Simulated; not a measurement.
A run. Input:

Input:
```yaml
crystal:
  lattice:
    - [4.62056, 0.0, 0.0]
    - [0.0, 3.05839, 0.0]
    - [0.0, 0.0, 4.71656]
  atoms:
    - { symbol: Ag, position: [0.25, 0.0, 0.812] }
    - { symbol: Ag, position: [0.75, 0.0, 0.188] }
    - { symbol: Ta, position: [0.25, 0.5, 0.313] }
    - { symbol: Ta, position: [0.75, 0.5, 0.687] }
kpoints:
  mp_grid: { grid: [7, 11, 7] }
basis: { xc_grid: 2 }
hamiltonian:
  xc: pbe
  pseudopotentials: { kind: paw }
scf:
  occupations: { method: gaussian, width: 0.1 }
relax:
  f_tol: 0.02
  max_steps: 150
  cell: {}
output: { eigenvalues: true }
```

Output (shortened):

```
Pseudopotential: Ag, paw, valence charge 19
Pseudopotential: Ta, paw, valence charge 13
Functional definition: PBE
Crystal: 4 atoms, lattice volume = 66.652 Å³
Basis set: ecut = 420 eV, 1279 PW (Γ), exchange–correlation on 64×48×64 points (8 copies of the dense FFT grid, shifted against one another)
Bands: 39, of which v1, the nominal top of the filled ones, is band 32 counted from 1 (31 counted from 0)
Symmetry: 8 space group operations
Space group: Pmma (ITA 51), of the structure as read, at distance tolerance 4.1e-5 Å
k-points: 96 of 539
SCF 1 converged in 6 iterations: F = -35043.463245 eV  dr2 = 3.63e-8
relax step   1: F+E_penalty+E_count = -35043.46324491 eV  Δ(F+E_penalty+E_count) = +0.000e0 eV  max|allowed force component| = 6.568e-1 eV/Å  Δτ_max = 0.0000 Å  P = +12.567 GPa  Ω = 66.652 Å³  (6 SCF iters, dr2 threshold 1.00e-7 eV, accepted)
Crystal: 4 atoms, lattice volume = 72.544 Å³
Basis set: ecut = 420 eV, 1425 PW (Γ), exchange–correlation on 64×48×64 points (8 copies of the dense FFT grid, shifted against one another)
SCF 2 converged in 7 iterations: F = -35043.749905 eV  dr2 = 1.05e-7
relax step   2: F+E_penalty+E_count = -35043.74990524 eV  Δ(F+E_penalty+E_count) = -2.867e-1 eV  max|allowed force component| = 5.392e-1 eV/Å  Δτ_max = 0.0621 Å  P = -3.454 GPa  Ω = 72.544 Å³  energy of the carried Pulay correction = -2.402e-3 eV  (7 SCF …
Crystal: 4 atoms, lattice volume = 71.070 Å³
Basis set: ecut = 420 eV, 1391 PW (Γ), exchange–correlation on 64×48×64 points (8 copies of the dense FFT grid, shifted against one another)
SCF 3 converged in 7 iterations: F = -35044.006699 eV  dr2 = 1.05e-7
relax step   3: F+E_penalty+E_count = -35044.00669927 eV  Δ(F+E_penalty+E_count) = -2.568e-1 eV  max|allowed force component| = 2.948e-1 eV/Å  Δτ_max = 0.0962 Å  P = -0.743 GPa  Ω = 71.070 Å³  energy of the carried Pulay correction = -1.820e-3 eV  (7 SCF …
Crystal: 4 atoms, lattice volume = 70.041 Å³
Basis set: ecut = 420 eV, 1365 PW (Γ), exchange–correlation on 64×48×64 points (8 copies of the dense FFT grid, shifted against one another)
the search or the solves at the SCF's close seem to have found levels that the self-consistency loop had missed (the run counts 1) …
SCF 4 converged in 7 iterations: F = -35044.136150 eV  dr2 = 5.69e-8
relax step   4: F+E_penalty+E_count = -35044.13614969 eV  Δ(F+E_penalty+E_count) = -1.295e-1 eV  max|allowed force component| = 9.612e-2 eV/Å  Δτ_max = 0.0629 Å  P = +1.385 GPa  Ω = 70.041 Å³  energy of the carried Pulay correction = -1.407e-3 eV  (7 SCF …
Crystal: 4 atoms, lattice volume = 70.641 Å³
Basis set: ecut = 420 eV, 1367 PW (Γ), exchange–correlation on 64×48×64 points (8 copies of the dense FFT grid, shifted against one another)
SCF 5 converged in 6 iterations: F = -35044.142571 eV  dr2 = 1.93e-8
relax step   5: F+E_penalty+E_count = -35044.14257129 eV  Δ(F+E_penalty+E_count) = -6.422e-3 eV  max|allowed force component| = 1.260e-2 eV/Å  Δτ_max = 0.0027 Å  P = +0.008 GPa  Ω = 70.641 Å³  energy of the carried Pulay correction = -1.649e-3 eV  (6 SCF …
Crystal: 4 atoms, lattice volume = 70.583 Å³
Basis set: ecut = 420 eV, 1359 PW (Γ), exchange–correlation on 64×48×64 points (8 copies of the dense FFT grid, shifted against one another)
SCF 6 converged in 6 iterations: F = -35044.143683 eV  dr2 = 1.07e-9
relax step   6: F+E_penalty+E_count = -35044.14368304 eV  Δ(F+E_penalty+E_count) = -1.112e-3 eV  max|allowed force component| = 1.420e-2 eV/Å  Δτ_max = 0.0012 Å  P = +0.146 GPa  Ω = 70.583 Å³  energy of the carried Pulay correction = -1.625e-3 eV  (6 SCF …
Crystal: 4 atoms, lattice volume = 70.650 Å³
SCF 7 converged in 6 iterations: F = -35044.143843 eV  dr2 = 6.16e-10
relax step   7: F+E_penalty+E_count = -35044.14384342 eV  Δ(F+E_penalty+E_count) = -1.604e-4 eV  max|allowed force component| = 6.918e-3 eV/Å  Δτ_max = 0.0008 Å  P = -0.017 GPa  Ω = 70.650 Å³  energy of the carried Pulay correction = -1.652e-3 eV  (6 SCF …
Crystal: 4 atoms, lattice volume = 70.650 Å³
Basis set: ecut = 420 eV, 1359 PW (Γ), exchange–correlation on 64×40×72 points (8 copies of the dense FFT grid, shifted against one another)
SCF 8 converged in 6 iterations: F = -35044.149666 eV  dr2 = 8.35e-12
relax step   8: F+E_penalty+E_count = -35044.14966590 eV  Δ(F+E_penalty+E_count) = -5.822e-3 eV  max|allowed force component| = 7.221e-3 eV/Å  Δτ_max = 0.0000 Å  P = +0.099 GPa  Ω = 70.650 Å³  stress off target by 3.07e-1 GPa  SCF on the basis re-selected at …
Crystal: 4 atoms, lattice volume = 70.704 Å³
Basis set: ecut = 420 eV, 1367 PW (Γ), exchange–correlation on 64×40×72 points (8 copies of the dense FFT grid, shifted against one another)
SCF 9 converged in 6 iterations: F = -35044.149752 eV  dr2 = 4.43e-10
relax step   9: F+E_penalty+E_count = -35044.14975177 eV  Δ(F+E_penalty+E_count) = -8.587e-5 eV  max|allowed force component| = 1.066e-3 eV/Å  Δτ_max = 0.0005 Å  P = -0.007 GPa  Ω = 70.704 Å³  energy of the carried Pulay correction = -2.182e-5 eV  (6 SCF …
Crystal: 4 atoms, lattice volume = 70.704 Å³
SCF 10 converged in 8 iterations: F = -35044.149776 eV  dr2 = 3.44e-15
relax step  10: F+E_penalty+E_count = -35044.14977597 eV  Δ(F+E_penalty+E_count) = -2.421e-5 eV  max|allowed force component| = 1.064e-3 eV/Å  Δτ_max = 0.0000 Å  P = -0.008 GPa  Ω = 70.704 Å³  stress off target by 1.82e-2 GPa  SCF on the basis re-selected at …
SCF converged after 8 iterations
Stability not checked: this state was not tested for a lower state beside it, because too few of the mixer's solves of this state at the end of the SCF gave a …
Free energy (F): -35044.149776 eV
Harris-Foulkes:  -35044.149776 eV  (|F-HF|=7.28e-12)
Internal energy: -35044.139657 eV  (E = F + TS)
E sigma→0 (E₀):  -35044.144716 eV
Entropy (-TS):   -0.010119 eV (-2.530 meV/atom)
Fermi energy:    18.259765 eV
--- Per-component energies (eV) ---
  E_band       = -684.952321
  E_kinetic    = 1782.454189
  E_local      = -5913.973622  (includes V_loc(G=0)·N_el)
  E_nonlocal   = 184.064135
  E_hartree    = 2590.633804
  E_xc         = -807.191981
  E_vxc        = -878.797551  (∫ρ·V_xc dr)
  E_paw        = -24591.659809  (= ΣΔE_a)
  E_vpaw       = -1039.968028  (= ΣTr[D̂ρ^β])
  E_aug_tail   = 0.000946  (compensation charges beyond the density's cutoff)
  E_ewald      = -8288.467319
  E_smearing   = -0.010119  (= −TS)
  E_closure    =  0.000000  (closes the sum)
  Σ components = -35044.149776   (vs F -35044.149776, Δ=0.00e0)
--- Forces (eV/Å), atoms counted from 1 ---
  atom   1  Ag     0.00000000     0.00000000    -0.00106379
  atom   2  Ag     0.00000000     0.00000000     0.00106379
  atom   3  Ta     0.00000000     0.00000000    -0.00016328
  atom   4  Ta     0.00000000     0.00000000     0.00016328
  max |Σ_I F_I| component: 0.00e0 eV/Å
--- Stress (GPa, compression-positive) ---
       -0.018204       0.000000       0.000000
        0.000000      -0.005055       0.000000
        0.000000       0.000000       0.000597
  P = ⅓ Tr σ = -0.0076 GPa (-0.076 kbar)
--- Band table (eV; the first three rows and the last of 96) ---
  k-point 0: bands = ["-74.2753", "-74.2686", "-49.5695", "-49.5223", "-37.7564", "-37.7350", "-37.7123", "-37.6912", "-37.6499", "-37.6424", "-16.2991", "-16.2290", "-16.0507", "-15.7971", "-15.5339", "-15.4696", "10.0236", "11.8897", "11.9084", "12.2443", …
  k-point 1: bands = ["-74.2753", "-74.2686", "-49.5695", "-49.5223", "-37.7563", "-37.7350", "-37.7122", "-37.6912", "-37.6499", "-37.6424", "-16.2990", "-16.2288", "-16.0524", "-15.7973", "-15.5340", "-15.4696", "10.1706", "11.9197", "11.9724", "12.2380", …
  k-point 2: bands = ["-74.2753", "-74.2686", "-49.5695", "-49.5223", "-37.7563", "-37.7349", "-37.7121", "-37.6912", "-37.6499", "-37.6424", "-16.2987", "-16.2284", "-16.0563", "-15.7977", "-15.5341", "-15.4696", "10.5923", "11.9468", "12.1489", "12.2106", …
  k-point 95: bands = ["-74.2631", "-74.2616", "-49.4823", "-49.4721", "-37.7754", "-37.7732", "-37.7379", "-37.7332", "-37.6906", "-37.6861", "-16.4918", "-16.4700", "-16.1804", "-16.1630", "-15.8175", "-15.7655", "11.8009", "11.9476", "12.4759", "12.7077", …
--- Relaxed structure (8 steps of the walk, 8 accepted, 2 SCFs on fresh bases) ---
  F+E_penalty+E_count = -35044.14977597 eV   max|allowed force component| = 1.064e-3 eV/Å   (the final SCF, on the basis selected at the relaxed cell)
  cell:  # Å, volume = 70.7044 Å³
    - [4.784004532005082, 0.0, 0.0]
    - [0.0, 2.780943395684968, 0.0]
    - [0.0, 0.0, 5.314505710997022]
  atoms:
    - { symbol: Ag, position: [0.25, 0.0, 0.8529193712515725] }
    - { symbol: Ag, position: [0.75, 0.0, 0.14708062874842748] }
    - { symbol: Ta, position: [0.25, 0.49999999999999994, 0.350017514731997] }
    - { symbol: Ta, position: [0.75, 0.49999999999999994, 0.6499824852680028] }
```

Cost: very roughly 110 core-seconds on shared cores.

The start of the workflow was typed in or built on a structure type; neither database checked (COD, Materials Project) lists it. Whether it is the stable phase at ambient conditions was not checked. The PBE relaxation kept the symmetry of its start; whether a distortion lowers the energy is not shown. The run is not spin-polarised. Its formation energy is positive at this level, so the cell may be metastable or incomplete. Scalar-relativistic: spin–orbit coupling is off unless named, which matters more the heavier the elements.

Potentials: the later of the program's two PAW sets.

The program is a plane-wave DFT code.
